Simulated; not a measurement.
A geometry of TiCo away from equilibrium: step 3 of the relaxation of a relaxed TiCo cell displaced along its unstable phonon at q = Γ (188i cm⁻¹), largest move 0.15 Å. Method: PBE (plane waves to 420 eV, PAW, scalar-relativistic). Γ-centred k-mesh 9×9×7 on the run's cell (coarser than for final values), Fermi–Dirac smearing 0.05 eV. The plane waves were selected for a different cell earlier on the path.

```yaml
crystal:
  lattice:
    - [3.96030, 0.00000, 0.00000]
    - [-1.98015, 3.42972, 0.00000]
    - [0.00000, 0.00000, 4.85636]
  atoms:
    - { symbol: Ti, position: [0.66667, 0.33333, 0.31123] }
    - { symbol: Ti, position: [0.33333, 0.66667, 0.68877] }
    - { symbol: Co, position: [0.66667, 0.33333, 0.81107] }
    - { symbol: Co, position: [0.33333, 0.66667, 0.18893] }
```

### Question
Give the Cartesian forces on all atoms (eV/Å).

### Answer
```json
[
 {"atom": "Ti1", "Fx": "0.00", "Fy": "0.00", "Fz": "0.23"},
 {"atom": "Ti2", "Fx": "0.00", "Fy": "0.00", "Fz": "-0.23"},
 {"atom": "Co3", "Fx": "0.00", "Fy": "0.00", "Fz": "0.51"},
 {"atom": "Co4", "Fx": "0.00", "Fy": "0.00", "Fz": "-0.51"}
]
```

The path ends in P-3m1 (No. 164). No spin polarisation in the result. A magnetic state may lie lower.

The run could not lose the symmetry of its start: the end is stationary, and may be a saddle point rather than a minimum.

The end of the path is a generated cell of TiCo: the first start was made by placing the elements on the sites of a structure type, and the end was not matched to a known phase here, so it may be hypothetical. Known forms of TiCo include space group No. 221.
